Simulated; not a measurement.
# Computed energy against volume: MgS (rock salt)

MgS (rock salt)

Space group Fm-3m (No. 225); a = b = c = 5.1821 Å, α = β = γ = 90.00°

| atom | site | symmetry | x | y | z |
|---|---|---|---|---|---|
| Mg | 4a | m-3m | 0.0000 | 0.0000 | 0.0000 |
| S | 4b | m-3m | 0.5000 | 0.5000 | 0.5000 |
(The calculation used a cell of 2 atoms; values per cell refer to that cell.)

This relaxed cell (volume V₀) is scaled evenly in all directions, its shape held. Symmetry pins the atoms to their sites.

The numbers are results of PBEsol (plane waves to 420 eV, PAW, scalar-relativistic), not measurements. k mesh 11×11×11 (Γ-centred), Fermi-Dirac smearing 0.05 eV. Energies are smeared free energies. Compression counts positive. MgS was relaxed with its symmetry unable to fall. The relaxation of MgS began in P3_121 and ended in this group. ΔE is measured from the relaxed starting cell.

```
V/V₀   ΔE (eV/atom)  P (GPa)
-----  ------------  -------
0.900        0.0506     10.2
0.925        0.0271      7.1
0.950        0.0115      4.4
0.975        0.0028      2.1
1.000        0.0000      0.0
1.025        0.0026     -1.8
1.050        0.0098     -3.5
1.075        0.0211     -4.9
1.100        0.0361     -6.1
```

Read from the data:

```
Property                                                   Value
-------------------------------------------------  -------------
Pressure at the smallest volume                         10.2 GPa
Energy cost of the largest compression             50.6 meV/atom
Energy cost of the largest expansion               36.1 meV/atom
Bulk modulus B₀ (third-order Birch-Murnaghan fit)       78.1 GPa
Pressure derivative B₀′ (fit)                                4.1
Equilibrium volume of the fit                      17.39 Å³/atom
Pressure for 5 % compression (fit)                       4.4 GPa
```

(A scan under strain: stresses follow from slopes of the energy per volume, elastic moduli from its curvatures.)
